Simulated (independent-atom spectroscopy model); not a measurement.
X-ray reflectivity of SnO₂ / WO₃ / TiN / GaN

Model calculation of the specular X-ray reflectivity by Parratt recursion with Névot-Croce roughness and Henke factors; no beam divergence or background; θ is the grazing angle of incidence, not 2θ. Photon energy 8047.8 eV; layers from the top.

```
layer  density (g/cm³)  thickness (nm)  roughness of its top (nm)
 SnO₂             6.05             7.6                       0.47
  WO₃             6.93            3.46                       0.45
  TiN             4.69            3.81                       0.91
  GaN             6.15       substrate                       0.51
```

(θ (°), log₁₀ R): (0.100, -0.02), (0.150, -0.04), (0.200, -0.05), (0.250, -0.08), (0.300, -0.14), (0.350, -0.74), (0.400, -0.90), (0.450, -1.31), (0.500, -1.94), (0.550, -2.23), (0.600, -2.04), (0.650, -2.03), (0.700, -2.20), (0.750, -2.55), (0.800, -2.99), (0.850, -3.13), (0.900, -3.03), (0.950, -3.03), (1.000, -3.16), (1.050, -3.36), (1.100, -3.49), (1.150, -3.51), (1.200, -3.55), (1.250, -3.68), (1.300, -3.90), (1.350, -4.10), (1.400, -4.12), (1.450, -4.07), (1.500, -4.09), (1.550, -4.24), (1.600, -4.47), (1.650, -4.63), (1.700, -4.59), (1.750, -4.52), (1.800, -4.55), (1.850, -4.70), (1.900, -4.96), (1.950, -5.17), (2.000, -5.18), (2.050, -5.11), (2.100, -5.14), (2.150, -5.27), (2.200, -5.45), (2.250, -5.55), (2.300, -5.53), (2.350, -5.52), (2.400, -5.59), (2.450, -5.77), (2.500, -6.01), (2.550, -6.15), (2.600, -6.11), (2.650, -6.08), (2.700, -6.14), (2.750, -6.29), (2.800, -6.47), (2.850, -6.54), (2.900, -6.52), (2.950, -6.53), (3.000, -6.63), (3.050, -6.83)

The reflectivity stays below one half from 0.35° on. Away from its ends the grid shows 7 minima deeper than 0.02 in log₁₀ R, and log₁₀ R is -6.8 at 3.05°.
